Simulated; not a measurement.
# A run on Sb2Pt

```yaml
crystal:
  lattice:
    - [6.4423, 0.0, 0.0]
    - [0.0, 6.4423, 0.0]
    - [0.0, 0.0, 6.4423]
  atoms:
    - { symbol: Sb, position: [0.3753, 0.3753, 0.3753] }
    - { symbol: Sb, position: [0.1247, 0.6247, 0.8753] }
    - { symbol: Sb, position: [0.8753, 0.1247, 0.6247] }
    - { symbol: Sb, position: [0.6247, 0.8753, 0.1247] }
    - { symbol: Sb, position: [0.6247, 0.6247, 0.6247] }
    - { symbol: Sb, position: [0.8753, 0.3753, 0.1247] }
    - { symbol: Sb, position: [0.1247, 0.8753, 0.3753] }
    - { symbol: Sb, position: [0.3753, 0.1247, 0.8753] }
    - { symbol: Pt, position: [0.0, 0.0, 0.0] }
    - { symbol: Pt, position: [0.5, 0.0, 0.5] }
    - { symbol: Pt, position: [0.5, 0.5, 0.0] }
    - { symbol: Pt, position: [0.0, 0.5, 0.5] }
kpoints:
  mp_grid: { grid: [5, 5, 5], kspacing: 0.3 }
scf:
  occupations: { method: fermi_dirac, width: 0.05 }
  max_iter: 80
hamiltonian:
  xc: pbe
  pseudopotentials: { kind: paw }
output:
  forces: true
  stress: true
  populations: true
  efg: { quadrupole_moments_barn: { Sb: -0.543 }, contact_densities: true }
```

```sh
dft run input.yaml --threads 1 --pin off --max-ram 3072MiB --backend cpu --events-out ev --progress --plain --runs-dir out
```

Task: Does this calculation finish, and if not, why?

Result: The program refused the input. The input holds both a mesh and a spacing. The program says:

```
Error: invalid value for `kpoints.mp_grid.kspacing`: mutually exclusive with `grid` — set one or the other
```

Against a sound input the change was `kpoints.mp_grid.kspacing`: not typed → 0.3; `scf.max_iter`: not typed → 80.

With the sound settings the run converges and gives V_zz (10²¹ V/m²) Sb 6.19 (η 0.00), Pt -6.98 (η 0.00). At this cell the PBE pressure is 6 GPa, so with PBE the cell would grow if it were relaxed. With no gap above 0.1 eV, as in a metal, the gradients can converge slowly in k. Spin–orbit coupling is left out, which by the program's warning shifts gradients at and beside heavy atoms such as Pt by some per cent, and by up to a factor of two. With these PAW files V_zz is typically within 2 to 3 % of all-electron values, but misses above 10 % occur on Sb.
